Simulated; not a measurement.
NaSbF6 in space group Fm-3m (No. 225; Na on 4b, Sb on 4a, F on 24e), the unnamed program at the r²SCAN level (PAW). The conduction-band minimum lies at Γ, with 1 equivalent valley. Second derivatives d²E/dk² of the lowest band at one valley (eV·Å²), along Cartesian directions:

```json
[
 {"direction": "[100]", "d²E/dk²": "8.770"},
 {"direction": "[010]", "d²E/dk²": "8.770"},
 {"direction": "[001]", "d²E/dk²": "8.770"},
 {"direction": "[110]", "d²E/dk²": "8.770"},
 {"direction": "[101]", "d²E/dk²": "8.770"},
 {"direction": "[011]", "d²E/dk²": "8.770"}
]
```

Task: Find the principal effective masses, the density-of-states mass and the conductivity mass.

Result: Off-diagonal terms follow from H_xy = H[110] − (H_xx + H_yy)/2, and m*/mₑ = 7.620 eV·Å² over each eigenvalue: 0.87, 0.87, 0.87. One valley's DOS mass (m₁m₂m₃)^(1/3) = 0.87, conductivity mass 3/(Σ 1/mᵢ) = 0.87 mₑ.

Task: What effective density of states Nc follows at 300 K for parabolic valleys?

Result: Nc = 2.509e19 × 1 × (0.87)^(3/2) ≈ 2.0e19 cm⁻³.

The first step of the workflow began from a Materials Project structure, measured or hypothetical; the Crystallography Open Database files this formula in space group No. 225, but the cells were not matched. Whether it is the stable phase at ambient conditions was not checked. The r²SCAN relaxation kept the symmetry of its start; its stability against distortions is not shown here. Scalar-relativistic: spin–orbit coupling is off unless named, which matters more the heavier the elements.

Potentials: the later of the program's two PAW sets.

Edges and masses are those of Kohn–Sham bands, whose gap is no quasiparticle gap.
